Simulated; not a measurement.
**How far is this LiBH4 from the hull?**

Theory: DFT PBE, scalar-relativistic, plane waves, PAW. Settings: cutoff 420 eV, Γ-centred meshes spaced at most about 0.3 Å⁻¹, and about 0.25 Å⁻¹ or finer for metals (2π included), Gaussian smearing. No spin polarisation.

Energies over the elements count from the elements' standard structures at the same level (H₂ as a molecule), with no fitted energy shifts.

All energies are static (0 K, no zero-point motion). With hydrogen, zero-point motion can shift formation energies by some tens of meV/atom.

The competitors are the elements and 6 reference phases of this chemical system (from databases or known types: B5H9, BH3, LiB, LiB3, LiBH4, LiH), relaxed at the same level; some compounds that the Crystallography Open Database lists (B3H4, B3H5, LiB5H5, LiB6H6) aren't among them, so the margin is a lower bound.

The candidate was reached from: 4-connected net, bridging atoms on its edges, bridges bent.

```xyz
12
Lattice="-1.9838 2.0657 9.0034 1.9838 -2.0657 9.0034 1.9838 2.0657 -9.0034" Properties=species:S:1:pos:R:3 pbc="T T T"
Li    0.0000    0.0000    8.0870
Li    0.0000    0.0000    3.2477
B     1.9838    0.0000    1.1375
B     1.9838    0.0000    5.6783
H     1.9838    1.0087    0.4699
H     0.0000    1.0570    9.4732
H     0.9591    2.0657   -2.4489
H     1.0247    0.0000    6.5544
H     0.9775    0.0000    1.8010
H     2.9900    0.0000    1.8010
H     0.9567    2.0657   -4.2073
H     1.0271    0.0000    4.7960
```

Task: Is it stable, and against what?

Result: Not the lowest form: another structure of the same formula lies lower. Its formation energy is 0.133 eV/atom. The lowest competing phase at this composition is this:

```tsv
phase	space group	source	share of atoms	ΔE_f (eV/atom)
LiBH4	Pnma (No. 62)	Materials Project	1.0000	-0.338
```

The candidate lies 0.47 eV/atom above this phase. Its margin to the true hull is at least that. The candidate matches no cell in the subsets of the Crystallography Open Database and the Materials Project at hand. The margin is far too high for a likely synthesis.
